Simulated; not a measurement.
A comparison from first-principles data. Bulk modulus and its pressure derivative give the pressure that a small compression needs; a soft, simple solid makes a sensitive pressure gauge, a stiff one a good anvil or seat.

The reference row is NaCl. Hydrostatic compression by 2 % of the volume (V₀/V = 1.0204), no change of phase.

Levels of theory: B₀, B₀′: r²SCAN, Birch–Murnaghan fit of energy against volume; volume per atom: r²SCAN, relaxed cell.

Runs started from generated or typed cells of the structure named: CdIn2O4; NaCl. Whether these are the forms stable at ambient conditions was not checked: NbH2 (fluorite); Lu2CdS4 (spinel). No claim is made that these are known or stable phases: SiS2 (I-42d, tI12); PbSnSe2 (R-3m, hR4). Spin–orbit coupling is left out unless named.

Definitions used: linear estimate = B₀ × compression; P = (B₀/B₀′)[(V₀/V)^B₀′ − 1]; modulus under load = B₀ + B₀′P; relative pressure = P/P_ref.

```tsv
crystal	B₀ (GPa)	B₀′	V (Å³/atom)	linear estimate (GPa)	Murnaghan pressure (GPa)	modulus there (GPa)	pressure (relative)
NbH2 (fluorite)	187	4.1	7.83	3.7	3.937	203	6.8
CdIn2O4 (spinel)	147	4.6	13.91	2.9	3.111	161	5.3
SiS2 (I-42d, tI12)	28.4	4.1	22.36	0.57	0.5979	30.9	1.49
NaCl (rock salt), reference	27.5	4.7	22.04	0.55	0.5826	30.2	1.00
Lu2CdS4 (spinel)	71.5	4.3	24.16	1.4	1.508	78.0	2.6
PbSnSe2 (R-3m, hR4)	51.3	4.2	28.39	1.0	1.081	55.8	1.86
```

### Question
One entry in the column «pressure (relative)» was worked out wrongly. Which, and what should it be?

### Answer
The row of SiS2 (I-42d, tI12) shows 1.49. From its own inputs, relative pressure: 0.5979/0.5826 = 1.03. The other rows agree with the rules.

With the correction: In order of relative pressure, highest first: NbH2 (fluorite) (6.8 ± 0.34), CdIn2O4 (5.3 ± 0.27), Lu2CdS4 (spinel) (2.6 ± 0.13), PbSnSe2 (R-3m, hR4) (1.86 ± 0.093), SiS2 (I-42d, tI12) (1.03 ± 0.051) ≈ NaCl (1.00 ± 0.050). The ± follows from allowances picked for this note (B₀ 5 %, B₀′ 0.4), carried to first order and added in quadrature, each row's own inputs moving alone; ≈ joins neighbours closer than their two ± added in quadrature.

B₀′ is the least certain number of such a fit, often by half a unit. Where several phases of a formula are at hand, those over 0.1 eV/atom above the lowest were not drawn (by r²SCAN where it compared them, else by the largest value; a layered or molecular lowest phase counts only with a dispersion term); other phases could lie lower still. Rows were sampled with a lean to familiar crystals, related or not, whatever their agreement with measurement; tables with many equal figures were not kept. Limits of the draw: no layered crystals, B₀′ of 2 to 8; no unfamiliar magnets, and cubic perovskites only if shown or known to be stable. As a rule kept out of such tables: 4f compounds, open-shell compounds run without a Hubbard term, cells found unstable in the tests at hand, cells close to a higher symmetry, and runs set to a pressure or over 12 % in volume from the crystal's fullest run.
